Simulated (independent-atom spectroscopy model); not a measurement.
Simulated: angle-resolved photoelectron peak ratio of a uniform film on a substrate, with effective attenuation lengths from TPP-2M inelastic mean free paths (nominal band gaps) corrected for elastic scattering by the single-scattering albedo, Dirac-Hartree-Slater cross sections, magic-angle geometry in the dipole approximation. Angles are from the surface normal. Film Fe (7.86 g/cm³) on Si (2.33 g/cm³), photon energy 1486.7 eV, peaks Fe 2p3/2 (film) and Si 2s (substrate).

Attenuation lengths: 1.04 nm for the film peak in the film, 1.66 nm for the substrate peak in the film and 2.75 nm in the substrate.

Q: The model is R = R∞·[1 − exp(−d/(L_f cos θ))]/exp(−d/(L_s cos θ)), with L_f and L_s the lengths of the film and substrate peaks in the film, and R∞ = 7.054 the ratio of the two bulk signals. How thick is the film?

```
emission angle (°)  film/substrate ratio
                 0                  4.44
                10                  4.51
                20                  4.75
                30                  5.21
                40                  5.98
                45                  6.56
                50                  7.33
                55                  8.40
```

A: d = 0.60 nm. At normal emission 1 − exp(−d/L_f) = 0.438 and exp(−d/L_s) = 0.696, which gives R ≈ 4.44.
